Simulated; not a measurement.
**Relaxing NbCd3**

These are results of DFT PBEsol, scalar-relativistic, plane waves, PAW, not measurements. (420 eV cutoff, 10×10×10 k-mesh, Gaussian smearing of 0.10 eV, no spin polarisation)

What was changed: relaxed at 20 GPa.

Other phases may be more stable at this pressure.

Command:

```bash
dft run input.yaml --threads 1 --pin off --max-ram 2560MiB --backend cpu --events-out ev --progress --plain --runs-dir out
```

Input:

```yaml
crystal:
  lattice:
    - [4.0456678523, 0.0, 0.0]
    - [0.0, 4.0456678523, 0.0]
    - [0.0, 0.0, 4.0456678523]
  atoms:
    - { symbol: Nb, position: [0.0, 0.0, 0.0] }
    - { symbol: Cd, position: [0.0, 0.5, 0.5] }
    - { symbol: Cd, position: [0.5, 0.0, 0.5] }
    - { symbol: Cd, position: [0.5, 0.5, 0.0] }
basis:
  ecutwfc: 420
kpoints:
  mp_grid: { grid: [10, 10, 10] }
hamiltonian:
  xc: pbesol
scf:
  occupations: { method: gaussian, width: 0.1 }
output:
  forces: true
  stress: true
  eigenvalues: true
relax:
  adjacent_minimum: "off"
  f_tol: 0.008
  max_steps: 50
  cell: { stress_tol: 0.08, p_target: 20.0 }
```

F is the free energy. Steps run on the plane waves of an earlier cell, but the last one, and at times one on the way, on a freshly chosen basis, so a repeated geometry can differ a little in energy. The relaxation lowers the enthalpy F + PV at the target pressure, so F itself can rise.

Steps:

```tsv
step	F − F(1) (eV)	largest force component (eV/Å)	V (Å³/atom)	P (GPa)
1	0.0000	0.000	16.554	20.92
2	-0.1221	0.000	16.807	17.88
3	-0.0386	0.000	16.630	19.98
4	-0.0387	0.000	16.630	19.98
```

Relaxed structure:

```cif
data_structure
_symmetry_space_group_name_H-M 'P 1'
_symmetry_Int_Tables_number 1
_cell_length_a 4.0518
_cell_length_b 4.0518
_cell_length_c 4.0518
_cell_angle_alpha 90.000
_cell_angle_beta 90.000
_cell_angle_gamma 90.000
_cell_volume 66.52
loop_
_atom_site_label
_atom_site_type_symbol
_atom_site_fract_x
_atom_site_fract_y
_atom_site_fract_z
_atom_site_occupancy
Nb1 Nb 0.00000 0.00000 0.00000 1
Cd1 Cd 0.00000 0.50000 0.50000 1
Cd2 Cd 0.50000 0.00000 0.50000 1
Cd3 Cd 0.50000 0.50000 0.00000 1
```

Symmetry: Pm-3m, No. 221, cubic system. The conventional cell has a = 4.052 Å, b = 4.052 Å, c = 4.052 Å, α = 90.00°, β = 90.00°, γ = 90.00°. Nb (site symmetry m-3m) has 12 Cd at 2.87 Å as nearest neighbours. Cd (site symmetry 4/mmm) has 4 Nb at 2.87 Å and 8 Cd at 2.87 Å as nearest neighbours.

The run converged. It took 35 s on 1 thread of Arm Neoverse V1, with other jobs on the host, peak memory 0.42 GiB.